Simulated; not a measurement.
Property card for Sn₂PbSe₃

Sn2PbSe3:
```cif
data_PbSe3Sn2
_chemical_formula_sum 'Sn2 Pb1 Se3'
_space_group_name_H-M_alt 'P-3m1'
_space_group_IT_number 164
_space_group_name_Hall '-P 3 2"'
_cell_length_a 4.24467
_cell_length_b 4.24467
_cell_length_c 10.39240
_cell_angle_alpha 90.000
_cell_angle_beta 90.000
_cell_angle_gamma 120.000
loop_
_atom_site_label
_atom_site_type_symbol
_atom_site_symmetry_multiplicity
_atom_site_Wyckoff_symbol
_atom_site_fract_x
_atom_site_fract_y
_atom_site_fract_z
_atom_site_occupancy
Sn1 Sn 2 d 0.66667 0.33333 0.33653 1
Pb1 Pb 1 a 0.00000 0.00000 0.00000 1
Se1 Se 2 d 0.33333 0.66667 0.17386 1
Se2 Se 1 b 0.00000 0.00000 0.50000 1
```

Space group P-3m1 (No. 164); conventional cell a = b = 4.245 Å, c = 10.392 Å, α = β = 90.00°, γ = 120.00°.

Method: the unnamed program at the PBEsol level (PAW). Structure relaxed to zero pressure with the same functional. Other levels are named where they apply.

Cell and energy:

Volume per atom: 27.03 Å³
Density: 6.98 g/cm³
Formation energy from the elements (no fitted shifts): -45 kJ/mol of atoms

Electronic structure:

Electronic character: no gap, with almost no states at the Fermi level (zero-gap or semimetallic)
Density of states at the Fermi level: 0.00 states/eV per atom (mean over ±0.08 eV)
HSE06 gap on the PBEsol cell: 0.17 eV (a hybrid on a coarse mesh can open a false gap in a semimetal)
Gap with spin–orbit coupling: about 0.39 eV on the mesh and path

Mechanics:

- Bulk modulus (Birch–Murnaghan fit) = 54.8 GPa
- Pressure derivative B′ = 4.3

Phonons:

- Highest zone-centre frequency: 157 cm⁻¹
- Zone-centre stability: no imaginary mode at Γ

The workflow started from a Materials Project entry (that database holds measured and hypothetical structures alike); the Crystallography Open Database copy checked does not list it. With Sn and Pb taken as one species the cell has the higher symmetry Fm-3m, so it may be an ordered model of a mixed-site phase. Its standing as an ambient phase is unchecked. The cell was relaxed with PBEsol under the symmetry of its start. As this level gives no gap, phonon frequencies hold no LO–TO term and depend on the k-mesh and smearing (Fermi–Dirac, 0.1 eV here). The references are the lowest solids computed at this level, not always the standard phases. Spin–orbit coupling is left out wherever it is not named.

Potentials: the later of the program's two PAW sets.
